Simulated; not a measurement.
AlN: computed property card

AlN:
```
AlN
1.0
    5.29427     0.00000     0.00000
    0.00000     5.29427     0.00000
    0.00000     0.00000     3.10895
Al N
4 4
Direct
  0.32285   0.67715   0.00000
  0.67715   0.32285   0.00000
  0.82285   0.82285   0.50000
  0.17715   0.17715   0.50000
  0.31530   0.31530   0.00000
  0.68470   0.68470   0.00000
  0.18470   0.81530   0.50000
  0.81530   0.18470   0.50000
```

Space group P4_2/mnm (No. 136); conventional cell a = 5.2943 Å, b = 5.2943 Å, c = 3.1090 Å, α = 90.00°, β = 90.00°, γ = 90.00°.

Method: PBEsol in a plane-wave PAW code. Structure relaxed to zero pressure with the same functional. Other levels are named where they apply.

**Cell and energy**

```json
{
  "volume_per_atom": "10.89 Å³",
  "density": "3.12 g/cm³",
  "Formation energy from the elements (no fitted shifts)": "-1.42 eV/atom"
}
```

**Electronic structure**

```json
{
  "band_gap": "3.75 eV (smallest direct gap 3.76 eV)",
  "valence_band_maximum": "on the M–Γ line, 88 % of the way from M",
  "conduction_band_minimum": "at Γ",
  "electron_effective_mass": "0.32, 0.32, 0.34 mₑ (principal values)",
  "hole_effective_mass": "0.46, 1.5, 3.6 mₑ (principal values)",
  "HSE06 gap on the PBEsol cell": "5.15 eV"
}
```

**Mechanics**

```json
{
 "Bulk modulus (Birch–Murnaghan fit)": "186 GPa",
 "Pressure derivative B′": "3.6",
 "Elastic constants (relaxed ions, GPa)": "C11 = 260, C12 = 145, C13 = 128, C33 = 399, C44 = 99.8, C66 = 128",
 "mechanical_stability": "stable (all eigenvalues of C positive)",
 "hill_bulk_and_shear_moduli": "189 and 96.3 GPa",
 "Young's modulus": "247 GPa",
 "Poisson's ratio": "0.28",
 "debye_temperature_from_the_elastic_constants": "831 K"
}
```

**Dielectric response**

```json
{
  "Electronic dielectric constant ε∞ (DFPT)": "4.47 (xx = yy), 4.35 (zz)",
  "Static dielectric constant ε0 (ions relaxed, cell fixed)": "8.85 (xx = yy), 7.33 (zz)",
  "Born charges (a third of the trace)": "Al +2.55, N -2.55 e"
}
```

**Phonons**

```json
{
  "Highest zone-centre frequency (without LO–TO term)": "804 cm⁻¹",
  "zone_centre_stability": "no imaginary mode at Γ",
  "dynamical_stability_on_the_path": "stable (no imaginary branch)",
  "zero_point_energy": "95.5 meV/atom",
  "Vibrational entropy at 300 K": "10.9 J/(K·mol of atoms)"
}
```

The start of the workflow was typed in or built on a structure type; neither database checked (COD, Materials Project) lists it. It is not the phase usual at ambient conditions (space group No. 186, 216). The PBEsol relaxation kept the symmetry of its start. The references are the lowest solids computed at this level, not always the standard phases (solids in place of the gases).

Potentials: the later of the program's two PAW sets.
